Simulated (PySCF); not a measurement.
# Data sheet of C2H8Zr (SMILES [CH3][ZrH2][CH3])

```
quantity                         value                    level  conditions
--------------------------  ----------  -----------------------  ----------
dipole moment                   1.20 D  B3LYP/def2-TZVPD, PySCF         [1]
dipole moment                   1.27 D    PBE/def2-TZVPD, PySCF         [1]
highest occupied level        -7.61 eV  B3LYP/def2-TZVPD, PySCF         [1]
highest occupied level        -6.55 eV    PBE/def2-TZVPD, PySCF         [1]
mean static polarisability  80.5 bohr³  B3LYP/def2-TZVPD, PySCF         [1]
mean static polarisability  83.7 bohr³    PBE/def2-TZVPD, PySCF         [1]
orbital gap                    5.72 eV  B3LYP/def2-TZVPD, PySCF         [1]
orbital gap                    3.95 eV    PBE/def2-TZVPD, PySCF         [1]
```

[1] gas phase, geometry B3LYP-D3(BJ)/def2-SVP.

Read each number with its level of theory.
